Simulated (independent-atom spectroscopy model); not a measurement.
## X-ray reflectivity of BaTiO₃ / Si

Model calculation of the specular X-ray reflectivity by Parratt recursion with Névot-Croce roughness and Henke factors; no beam divergence or background; θ is the grazing angle of incidence, not 2θ. Photon energy 8047.8 eV; layers from the top.

```
 layer  density (g/cm³)  thickness (nm)  roughness of its top (nm)
BaTiO₃             5.61            3.14                       0.88
    Si             2.33       substrate                       0.89
```

(θ (°), log₁₀ R): (0.100, -0.03), (0.150, -0.06), (0.200, -0.10), (0.250, -0.63), (0.300, -0.97), (0.350, -1.20), (0.400, -1.40), (0.450, -1.58), (0.500, -1.75), (0.550, -1.91), (0.600, -2.07), (0.650, -2.24), (0.700, -2.40), (0.750, -2.57), (0.800, -2.75), (0.850, -2.93), (0.900, -3.11), (0.950, -3.31), (1.000, -3.51), (1.050, -3.73), (1.100, -3.96), (1.150, -4.20), (1.200, -4.46), (1.250, -4.73), (1.300, -5.02), (1.350, -5.32), (1.400, -5.60), (1.450, -5.81), (1.500, -5.94), (1.550, -6.00), (1.600, -6.03), (1.650, -6.07), (1.700, -6.12), (1.750, -6.18), (1.800, -6.26), (1.850, -6.37), (1.900, -6.48), (1.950, -6.61), (2.000, -6.76), (2.050, -6.91), (2.100, -7.08), (2.150, -7.27), (2.200, -7.46), (2.250, -7.67), (2.300, -7.89), (2.350, -8.12), (2.400, -8.36), (2.450, -8.62), (2.500, -8.90)

The reflectivity stays below one half from 0.25° on. Away from its ends the grid shows no minima deeper than 0.02 in log₁₀ R, and log₁₀ R is -8.9 at 2.5°.
